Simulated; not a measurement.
## ZnPt: stiffness from a series of strains

```
CELL_PARAMETERS angstrom
2.86400 0.00000 0.00000
0.00000 2.86400 0.00000
0.00000 0.00000 3.51000
ATOMIC_POSITIONS crystal
Zn 0.50000 0.50000 0.50000
Pt 0.00000 0.00000 0.00000
```

Atoms are numbered in the order listed.

The cell comes from COD entry 1522602, which wasn't checked; take it as a given geometry.

No spin–orbit coupling, which matters for the heavy atoms here.

Theory: DFT, PBEsol, all-electron LAPW, scalar-relativistic.

Numerical set-up: a Γ-centred 11×11×9 k mesh, Fermi–Dirac smearing of 0.05 eV, basis error target 0.25 meV/atom, no spin polarisation.

The strain is applied along the Cartesian axes of the cell as listed (the other components stay zero). Fractional coordinates are held (clamped ions).

σ is the change of stress from the unstrained cell, whose pressure is -5.85 GPa (positive in compression); in σ tension is positive, so slopes are stress–strain coefficients at that pressure. In a metal the k mesh adds noise.

Only quantities that a quadratic follows smoothly over the whole series are listed; rougher ones are left out.

```
εxx = εyy  σzz (GPa)  σxx (GPa)
  -0.0200      -6.71      -8.54
   0.0000       0.00       0.00
   0.0100       2.79       3.53
   0.0200       5.23       6.68
```

(1) Fit the series and read off the stiffness at zero strain.

(2) One run, at εxx = εyy = -0.0100, is withheld. Predict its row.

## Answers

(1) Least-squares fits y = p0 + p1 x + p2 x² to the rows give σzz (GPa): p1 = 298, p2 = -1800; σxx (GPa): p1 = 380, p2 = -2300. So C13 + C23 = 298 GPa and C11 + C12 = 380 GPa, for these axes.

(2) The fits give -3.17, -4.05; the run gave -3.19, -3.98.

Cost: 5 timed runs behind this (inputs of 2 atoms) took 34 to 62 s of wall time each (median 53 s), on one thread of Intel Xeon 6975P-C (Granite Rapids) or Intel Xeon Platinum 8259CL (Skylake/Cascade Lake). Launch command: `dft run input.yaml --threads 1 --pin off --max-ram 3072MiB --backend cpu --events-out ev --progress --plain --runs-dir out`. The hosts were shared, and the program was a development build.
